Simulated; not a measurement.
# Absorbers for cryogenic calorimeters

A comparison from first-principles data. A cold calorimeter or bolometer resolves small energies when its absorber holds little heat, and in an insulator that falls as (T/Θ)³.

The reference row is sapphire. A cube of 1 mm edge at 0.3 K; all rows have a gap at this level.

**Data**

Methods, by column: Debye temperature: r²SCAN, elastic tensor, Hill average; volume per atom, density: r²SCAN, relaxed cell.

The figures follow from the printed values by these rules: C per volume = 1944 J/(K·mol)(T/Θ)³/(0.6022 V) = 3228 (T/Θ)³/V; thermodynamic noise = √(k_B T² C_total); relative noise = noise/noise_ref.

| crystal | Debye temperature (K) | V (Å³/atom) | density (g/cm³) | C (J/K per cm³) | noise (eV) | noise (relative) |
|---|---|---|---|---|---|---|
| Cs2AgBiBr6 (Fm-3m) | 142 | 36.50 | 4.83 | 8.339e-7 | 200.9 | 9.6 |
| AgCl (rock salt) | 149 | 21.31 | 5.58 | 1.236e-6 | 244.6 | 11.6 |
| sapphire (α-Al2O3), reference | 1040 | 8.50 | 3.99 | 9.115e-9 | 21.01 | 1.00 |
| 6H-GaN | 634 | 11.37 | 6.11 | 3.008e-8 | 38.16 | 1.82 |
| Ga3AlN4 (P-43m, cP8) | 686 | 11.13 | 5.45 | 2.426e-8 | 34.27 | 1.63 |
| LiNbO3 | 572 | 10.58 | 4.64 | 4.402e-8 | 46.17 | 2.2 |

Model phases, started by placing the elements on a structure type or from a typed cell, with no claim that they are known: 6H-GaN. No claim is made that these are known or stable phases: Ga3AlN4 (P-43m, cP8). Cs2AgBiBr6 is taken in its cubic room-temperature phase; the real crystal turns tetragonal on cooling, so its row at 0.3 K stands for a cubic cell held by symmetry. Spin–orbit coupling is left out unless named.

**Worked example**

For 6H-GaN, step by step:

- C = 3228 × (0.3/634)³/11.37 = 3.008e-8 J/K per cm³
- noise: 0.3 × √(1.3806×10⁻²³ × 3.008e-8 × 0.00100)/1.602×10⁻¹⁹ = 38.16 eV
- relative noise: 38.16/21.01 = 1.82

**Result**

By relative noise (lowest first): sapphire (1.00 ± 0.060), Ga3AlN4 (P-43m, cP8) (1.63 ± 0.098), 6H-GaN (1.82 ± 0.11), LiNbO3 (2.2 ± 0.13), Cs2AgBiBr6 (9.6 ± 0.58), AgCl (11.6 ± 0.70). The ± follows from allowances picked for this note (Debye temperature 4 %, volume per atom 1 %), carried to first order and added in quadrature, each row's own inputs moving alone; ≈ joins neighbours closer than their two ± added in quadrature. On this figure 0 of 5 candidates do clearly better than the reference.

The trade-off between low relative noise and high density leaves these rows undominated: sapphire (1.00, 3.99); Ga3AlN4 (P-43m, cP8) (1.63, 5.45); 6H-GaN (1.82, 6.11). The reference is on the front.

The usual expectation is that Debye temperature falls with density (dense absorbers stop radiation well, but heavy atoms slow sound and lower Θ). These rows show no such trend (rank correlation −0.26 over 6 rows); without Cs2AgBiBr6 it is −0.50.

**Caveats**

Θ comes from averaged elastic constants. Free carriers, two-level defects, nuclear spins and metal films add heat capacity that the Debye law lacks. Where several phases of a formula are at hand, those over 0.1 eV/atom above the lowest were not drawn (by r²SCAN where it compared them, else by the largest value; a layered or molecular lowest phase counts only with a dispersion term); other phases could lie lower still. Rows were sampled with a lean to familiar crystals, related or not, whatever their agreement with measurement; tables with many equal figures were not kept. Limits of the draw: gap over 1 eV but for Si, Ge and GaAs, no magnets; for moduli and speeds, an anisotropy index under 2.5, no layered crystals; no unfamiliar magnets. As a rule kept out of such tables: 4f compounds, open-shell compounds run without a Hubbard term, cells found unstable in the tests at hand, cells close to a higher symmetry, and runs set to a pressure or over 12 % in volume from the crystal's fullest run.
